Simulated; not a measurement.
P in space group I4_132 (No. 214; P on 8a), a = 6.0250 Å, b = 6.0250 Å, c = 6.0250 Å, α = 90.00°, β = 90.00°, γ = 90.00°; the cell used has 4 atoms.

Relaxed with PBEsol.

Which orbitals make up the states near the Fermi level in DFT-PBEsol with PAW potentials?

Within 0.5 eV of the Fermi level: P 3p 70 %, P 3s 25 %, outside the projected shells 5 %. Projections are on Löwdin-orthogonalised atomic valence shells; empty p or d shells of many metals are not among them.

Tabulate the density of states.

States/eV per cell of 4 atoms, in 0.25 eV bins, energy from the Fermi level.

```
E (eV)  total  P 3p  P 3s
------  -----  ----  ----
-7.85    0.92  0.60  0.31
-7.60    0.69  0.46  0.22
-7.35    0.55  0.38  0.16
-7.10    0.44  0.32  0.11
-6.85    0.34  0.26  0.07
-6.60    0.26  0.21  0.05
-6.35    0.19  0.16  0.02
-6.10    5.57  5.45  0.02
-5.85    3.02  2.95  0.02
-5.60    5.31  5.20  0.03
-5.35    2.19  2.15  0.01
-5.10    0.00  0.00  0.00
-4.85    0.00  0.00  0.00
-4.60    0.00  0.00  0.00
-4.35    0.00  0.00  0.00
-4.10    0.00  0.00  0.00
-3.85    0.00  0.00  0.00
-3.60    0.00  0.00  0.00
-3.35    0.00  0.00  0.00
-3.10    0.25  0.22  0.02
-2.85    3.25  2.93  0.26
-2.60    4.00  3.59  0.34
-2.35    5.03  4.04  0.89
-2.10    4.47  4.02  0.35
-1.85    3.82  3.51  0.23
-1.60    2.41  2.27  0.08
-1.35    0.67  0.64  0.01
-1.10    0.11  0.10  0.00
-0.85    0.25  0.23  0.01
-0.60    1.92  1.73  0.10
-0.35    3.33  2.78  0.40
-0.10    2.68  1.95  0.60
0.15     2.95  1.74  1.04
0.40     2.45  1.31  0.96
0.65     1.26  0.69  0.46
0.90     0.69  0.38  0.24
1.15     0.33  0.19  0.11
1.40     0.12  0.07  0.04
1.65     0.02  0.01  0.01
1.90     1.43  0.90  0.32
2.15     2.49  1.57  0.54
2.40     2.03  1.27  0.41
2.65     2.58  1.61  0.48
2.90     4.40  2.56  0.69
3.15     3.63  2.00  0.50
3.40     1.46  0.74  0.19
3.65     1.47  0.66  0.16
3.90     2.31  1.02  0.25
4.15     2.20  0.94  0.21
4.40     1.08  0.45  0.06
4.65     3.34  1.46  0.23
```

The start of the workflow was typed in or built on a structure type; neither database checked (COD, Materials Project) lists it. It is not the phase usual at ambient conditions (space group No. 64). The PBEsol relaxation kept the symmetry of its start. At this level the phase is dynamically unstable (imaginary phonons). The volume moved by 30 % from the start of the relaxation.

Potentials: the earlier of the program's two PAW sets. The files were generated under PBE; for other functionals the program regenerates the frozen cores, and for LDA and PBEsol the local potential too.
